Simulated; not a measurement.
# WC-type RaB

Method: r²SCAN, scalar-relativistic; no spin polarisation; PAW, 600 eV, 10×10×10 k-mesh, Gaussian smearing of 0.05 eV. The datasets are the program's generated set soft_2.

```
CELL_PARAMETERS angstrom
4.38533 0.00000 0.00000
-2.19267 3.79781 0.00000
0.00000 0.00000 3.80033
ATOMIC_POSITIONS crystal
Ra 0.00000 0.00000 0.00000
B 0.66667 0.33333 0.50000
```

The start was a prototype's sites filled with these elements, not a measured cell.

The cell is relaxed to zero pressure at this level.

The cell has space group P-6m2 (read at 0.01 Å). In it the stress is 0.04, 0.04, 0.01, 0.00, 0.00, 0.00 GPa and the largest force component 0.000 eV/Å. Each change below starts from this cell, without further relaxation. Stress is in GPa, positive in compression, in the order xx, yy, zz, yz, xz, xy; energies are counted from the cell above and are free energies with the smearing's entropy, which match forces and stress in a metal.

**Question.** What happens when atom 2 (B) is moved by 0.02 Å along x?

**Answer.** The energy changes by 0.4 meV per cell, and the force on it along the shift is -0.0408 eV/Å (−F/u = 2.04 eV/Å²). Stress: 0.04, 0.04, 0.01, 0.00, 0.00, -0.13.
```
atom  Fx (eV/Å)      Fy     Fz
 Ra1      0.041  -0.002  0.000
  B2     -0.041   0.002  0.000
```

**Question.** What stress follows from an engineering strain of 2 % in xz, atoms carried along?

**Answer.** 0.06, 0.04, 0.01, 0.00, -0.28, 0.00 GPa; the energy changes by 1.1 meV per cell.
The change of the stress over the strain gives a clamped-atom stiffness of about 13.8 GPa for this component.
In a harmonic crystal the energy would rise by V(½Cε² − σ₀ε), with σ₀ the stress of the unstrained cell, = 1.1 meV, which matches.

**Question.** All atoms and the cell are disturbed at random:
```xyz
2
Lattice="4.3253 -0.0332 -0.0211 -2.1914 3.7916 -0.0209 -0.0183 -0.0315 3.7992" Properties=species:S:1:pos:R:3 pbc="T T T"
Ra    0.1284   -0.1196    0.1954
B     2.0155    1.3456    1.6832
```
Give the energy change, the stress and the forces.

**Answer.** 344.2 meV per cell; stress 0.66, 4.73, 1.74, -1.16, 1.42, 2.64 GPa.
| atom | Fx (eV/Å) | Fy | Fz |
| --- | --- | --- | --- |
| Ra1 | -0.433 | 0.497 | -1.092 |
| B2 | 0.433 | -0.497 | 1.092 |

Spin–orbit coupling, which matters for such heavy elements, is left out. The cell is a metal with an odd number of electrons, and spin polarisation wasn't tried.

Timing: 4 timed runs behind this (r2SCAN single point; inputs of 2 atoms) took 27 to 50 s of wall time each, on 2 threads of Intel Xeon Platinum 8488C (Sapphire Rapids). Launch command: `dft run input.yaml --threads 2 --pin off --max-ram 3072MiB --backend cpu --events-out ev --progress --plain --runs-dir out`. The hosts were shared, so the times are rough. The program was a development build.
